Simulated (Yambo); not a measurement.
Yambo run on a free-standing MoSe2 monolayer (symmetry P-6m2, slab cell 16.3 Å high). The wavefunctions come from this Quantum ESPRESSO step (PBE, PseudoDojo stringent norm-conserving files, scalar-relativistic):

```
&CONTROL
  calculation = 'nscf'
  pseudo_dir = './pseudo'
  outdir = './out'
/
&SYSTEM
  ibrav = 0
  nat = 3
  ntyp = 2
  ecutwfc = 104.0
  ecutrho = 416.0
  occupations = 'fixed'
  force_symmorphic = .true.
  nbnd = 123
  assume_isolated = '2D'
/
&ELECTRONS
  conv_thr = 3.0000000000000004e-09
  diago_full_acc = .true.
  diago_thr_init = 1e-08
/
ATOMIC_SPECIES
Se 78.9710 Se.upf
Mo 95.9500 Mo.upf
CELL_PARAMETERS angstrom
  3.283372095408   0.000000000000   0.000000000000
 -1.641686047704   2.843483644700   0.000000000000
  0.000000000000   0.000000000000  16.300000000000
ATOMIC_POSITIONS crystal
Se   0.333333333000   0.666666667000  -0.102762836800
Se   0.333333333000   0.666666667000   0.102762836800
Mo   0.666666666333   0.333333333667   0.000000000000
K_POINTS automatic
6 6 1 0 0 0
```

Yambo input:

```
rim_cut
gw0
dyson
el_el_corr
HF_and_locXC
ppa
em1d
rim_w
RandQpts= 1000000
RandGvec= 2 Ry
CUTGeo= "slab z"
EXXRLvcs= 104 Ry
VXCRLvcs= 416 Ry
Chimod= "HARTREE"
% BndsRnXp
 20 | 122 |
%
NGsBlkXp= 6 Ry
% LongDrXp
 1.0 | 1.0 | 0.0 |
%
RandGvecW= 1000 mRy
PPAPntXp= 27.2114 eV
% GbndRnge
 1 | 122 |
%
GTermKind= "BG"
DysSolver= "n"
ExtendOut
% QPkrange
 1 | 1 | 31 | 32 |
 4 | 4 | 31 | 32 |
 7 | 7 | 31 | 32 |
%
```

k points by index: 1 = Γ, 4 = M, 7 = K.

The o-*.qp file then holds:

```
#    K-point    Band    Eo [eV]    E [eV]    E-Eo [eV]    Vxc [eV]    Vnlxc [eV]    Sc|Eo [eV]    Sc|E [eV]    dSc/dw|Eo [eV]    Re(Z)    Im(Z)
#
    1    31    -0.361720    -0.436090    -0.074370    -15.52498    -16.49655    0.870478    0.897198    -9.746912    0.736256    -0.003466
    1    32    2.919986    3.672751    0.752765    -16.43806    -12.11645    -3.302887    -3.568836    -9.608805    0.739017    -0.003613
    4    31    -0.605176    -0.790282    -0.185106    -15.15504    -16.99913    1.595657    1.658987    -9.295459    0.745361    -0.003485
    4    32    1.964720    2.795374    0.830654    -18.44289    -13.68001    -3.616867    -3.932222    -10.32613    0.724895    -0.003521
    7    31    0.000000    0.050155    0.050155    -16.38299    -16.78638    0.471665    0.453548    -9.865237    0.733907    -0.003385
    7    32    1.552979    2.300219    0.747240    -17.61180    -13.41677    -3.169180    -3.447794    -10.14144    0.728479    -0.003507
```
(The two width columns are left out.) Convergence of these settings isn't established.

Spin-orbit coupling is not included.

Geometry relaxed with PBE+D3(BJ).
